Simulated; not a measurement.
Relaxed-ion elastic tensor of GaRu₃C (anti-perovskite, space group No. 221) in GPa (Voigt order), the unnamed program at the PBEsol level (PAW); density 10.16 g/cm³, 12.59 Å³ per atom.

```
547  140  140  0.0  0.0  0.0
140  547  140  0.0  0.0  0.0
140  140  547  0.0  0.0  0.0
0.0  0.0  0.0  103  0.0  0.0
0.0  0.0  0.0  0.0  103  0.0
0.0  0.0  0.0  0.0  0.0  103
```

Q: Is the crystal mechanically stable?

A: Yes: the smallest eigenvalue of C is 103 GPa.

Q: Work out the Voigt, Reuss and Hill averages.

A: K_V = 275, K_R = 275, K_H = 275; G_V = 143, G_R = 128, G_H = 136 GPa.

Q: Give Young's modulus, Poisson's ratio, Pugh's ratio and the universal anisotropy index.

A: E = 9KG/(3K + G) = 350 GPa; ν = 0.29; K/G = 2.03 (ductile by the Pugh limit of 1.75); A_U = 5G_V/G_R + K_V/K_R − 6 = 0.58.

Q: Estimate the sound speeds and the Debye temperature.

A: v_l = √((K + 4G/3)/ρ) = 6700 m/s, v_t = √(G/ρ) = 3660 m/s, mean 4080 m/s; Θ = (h/k)(3n/4πV)^(1/3) v_m = 522 K.

Q: Give the Zener ratio and Young's modulus along [100], [110] and [111].

A: A = 2C44/(C11 − C12) = 0.51; 1/E = S11 − 2(S11 − S12 − S44/2)Γ with Γ = 0, 1/4, 1/3 gives 490, 309, 275 GPa.

Space group Pm-3m (anti-perovskite). The start of the workflow was typed in or built on a structure type; neither database checked (COD, Materials Project) lists it. Whether it is the stable phase at ambient conditions was not checked. Symmetry was held in the PBEsol relaxation; phonons show weakly imaginary modes. No spin polarisation was allowed. As this level gives no gap, shear constants depend on the k-mesh and smearing (Fermi–Dirac, 0.1 eV here).

Potentials: the earlier of the program's two PAW sets. The files were generated under PBE; for other functionals the program regenerates the frozen cores, and for LDA and PBEsol the local potential too.
